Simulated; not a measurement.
CuI:
```
CuI
1.0
    0.00000     2.93058     2.93058
    2.93058     0.00000     2.93058
    2.93058     2.93058     0.00000
Cu I
1 1
Direct
  0.75000   0.75000   0.75000
  0.00000   0.00000   0.00000
```

Cartesian axes are those of the cell as given.

**Question.** Give the high-frequency dielectric tensor and the Born effective charge tensors of the independent atoms from DFPT, LDA (plane waves, PAW).

**Answer.** 
ε∞:
```
6.82  0.00  0.00
0.00  6.82  0.00
0.00  0.00  6.82
```
Z* of atom 1 (Cu), rows: field, columns: displacement, in e:
```
0.96  0.00  0.00
0.00  0.96  0.00
0.00  0.00  0.96
```
Z* of atom 2 (I), rows: field, columns: displacement, in e:
```
-0.96   0.00   0.00
 0.00  -0.96   0.00
 0.00   0.00  -0.96
```

Space group F-43m (zinc blende). Symmetry was held in the LDA relaxation. The run is not spin-polarised. Scalar-relativistic: spin–orbit coupling is off unless named, which matters more the heavier the elements.

Potentials: the earlier of the program's two PAW sets. The files were generated under PBE; for other functionals the program regenerates the frozen cores, and for LDA and PBEsol the local potential too.
